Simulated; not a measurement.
TaC:
```cif
data_CTa
_chemical_formula_sum 'Ta1 C1'
_space_group_name_H-M_alt 'P 1'
_space_group_IT_number 1
_cell_length_a 3.02219
_cell_length_b 3.02219
_cell_length_c 2.85974
_cell_angle_alpha 90.000
_cell_angle_beta 90.000
_cell_angle_gamma 120.000
loop_
_space_group_symop_operation_xyz
  'x, y, z'
loop_
_atom_site_label
_atom_site_type_symbol
_atom_site_fract_x
_atom_site_fract_y
_atom_site_fract_z
_atom_site_occupancy
Ta1 Ta 0.00000 0.00000 0.00000 1
C1 C 0.33333 0.66667 0.50000 1
```

Relaxed with PBEsol.

**Question.** Which orbitals make up the states near the Fermi level in PBEsol in a plane-wave PAW code?

**Answer.** Within 0.5 eV of the Fermi level: Ta 5d 71 %, C 2p 22 %. Projections are on Löwdin-orthogonalised atomic valence shells; empty p or d shells of many metals are not among them.

**Question.** Tabulate the density of states.

**Answer.** States/eV per cell of 2 atoms, in 0.25 eV bins, energy from the Fermi level.

```
E (eV)  total  Ta 5d  C 2p  Ta 6s
------  -----  -----  ----  -----
-7.85    0.00   0.00  0.00   0.00
-7.60    0.00   0.00  0.00   0.00
-7.35    0.01   0.00  0.00   0.00
-7.10    0.03   0.01  0.01   0.01
-6.85    0.04   0.01  0.02   0.01
-6.60    0.06   0.01  0.02   0.01
-6.35    0.08   0.02  0.03   0.01
-6.10    0.10   0.03  0.05   0.01
-5.85    0.49   0.16  0.23   0.05
-5.60    1.03   0.39  0.48   0.08
-5.35    1.78   0.73  0.81   0.13
-5.10    1.63   0.69  0.75   0.10
-4.85    0.99   0.42  0.45   0.05
-4.60    0.67   0.29  0.30   0.03
-4.35    0.69   0.30  0.33   0.02
-4.10    0.61   0.27  0.29   0.02
-3.85    0.65   0.28  0.32   0.02
-3.60    0.80   0.33  0.40   0.03
-3.35    0.86   0.36  0.43   0.03
-3.10    1.02   0.44  0.51   0.03
-2.85    1.69   0.70  0.86   0.05
-2.60    1.21   0.57  0.56   0.03
-2.35    1.41   0.69  0.63   0.03
-2.10    1.80   0.81  0.89   0.04
-1.85    2.25   1.02  1.13   0.03
-1.60    2.33   0.99  1.24   0.02
-1.35    1.24   0.49  0.69   0.01
-1.10    0.45   0.16  0.26   0.01
-0.85    0.29   0.10  0.17   0.00
-0.60    0.74   0.44  0.26   0.02
-0.35    1.37   0.92  0.36   0.05
-0.10    1.90   1.37  0.39   0.06
0.15     1.40   0.99  0.30   0.04
0.40     1.30   0.98  0.22   0.03
0.65     0.60   0.39  0.15   0.01
0.90     0.36   0.22  0.11   0.01
1.15     0.18   0.15  0.03   0.00
1.40     0.16   0.14  0.01   0.00
1.65     0.16   0.15  0.01   0.00
1.90     0.18   0.17  0.00   0.00
2.15     0.21   0.20  0.00   0.00
2.40     0.24   0.23  0.01   0.00
2.65     0.34   0.31  0.01   0.01
2.90     0.58   0.50  0.04   0.01
3.15     0.70   0.58  0.07   0.01
3.40     0.73   0.60  0.08   0.01
3.65     0.78   0.63  0.10   0.01
3.90     0.84   0.67  0.11   0.01
4.15     0.94   0.75  0.14   0.01
4.40     0.91   0.67  0.17   0.01
4.65     1.17   0.79  0.26   0.02
```

Space group P-6m2. The start of the workflow was typed in or built on a structure type; the Crystallography Open Database copy checked does not list it. It is not the phase usual at ambient conditions (space group No. 225). The cell was relaxed with PBEsol under the symmetry of its start; of distortions, only those at the zone centre were tested. No spin polarisation was allowed. Spin–orbit coupling is left out wherever it is not named.

Potentials: the earlier of the program's two PAW sets. The files were generated under PBE; for other functionals the program regenerates the frozen cores, and for LDA and PBEsol the local potential too.
